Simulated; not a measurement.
A starting guess for Gd:

```yaml
crystal:
  lattice:
    - [3.64000, 0.00000, 0.00000]
    - [-1.82000, 3.15233, 0.00000]
    - [0.00000, 0.00000, 5.78032]
  atoms:
    - { symbol: Gd, position: [0.33333, 0.66667, 0.75000], spin: 7.0 }
    - { symbol: Gd, position: [0.66667, 0.33333, 0.25000], spin: 7.0 }
```

What pressure does the unnamed program at the r²SCAN level (PAW) find here?

0.9 GPa.

Cell and atoms are relaxed under the start's symmetry. What changes?

The volume grows by 2.2 % and the energy changes by -4 meV/atom; space group P6_3/mmc. Structure at the end of this first relaxation, on a coarse k-mesh:
```yaml
crystal:
  lattice:
    - [3.63928, 0.00000, 0.00000]
    - [-1.81964, 3.15171, 0.00000]
    - [0.00000, 0.00000, 5.91117]
  atoms:
    - { symbol: Gd, position: [0.33333, 0.66667, 0.75000] }
    - { symbol: Gd, position: [0.66667, 0.33333, 0.25000] }
```

Symmetry was held in the r²SCAN relaxation. The runs shown start from the moments given; the last run of the workflow is ferromagnetic, chosen from 5 collinear starts compared on coarse meshes (ties went to the first, and starts can fall back to one state), not a proven ground state. Textbook magnetic order: ferromagnetic. The 4f shell is in the valence, and the state reached may lie above the lowest one. No Hubbard U is applied. Scalar-relativistic: spin–orbit coupling is off unless named, which matters more the heavier the elements.

Potentials: the later of the program's two PAW sets.
